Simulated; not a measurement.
GaN (rock salt), relaxed with HSE06 (plane waves, PAW): a = 4.209 Å, b = 4.209 Å, c = 4.209 Å, α = 90.00°, β = 90.00°, γ = 90.00°.

```
Quantity              Value
--------------------  -----
gap (eV)               1.94
B₀ by P(V) fit (GPa)    250
```

Question: The same phase is relaxed and computed with PBEsol in the same code. What are the cell and these values now?

Answer: a = b = c = 4.219 Å, α = β = γ = 90.00°.

- gap (eV) = 0.54
- B₀ by P(V) fit (GPa) = 232

Not the usual ambient phase: GaN, rock salt. All cells were relaxed under the symmetry of their starts (and spin orders); stability against distortions was not tested throughout. Scalar-relativistic: spin–orbit coupling is off unless named, which matters more the heavier the elements.

Potentials: the later of the program's two PAW sets.

The program is a plane-wave DFT code.
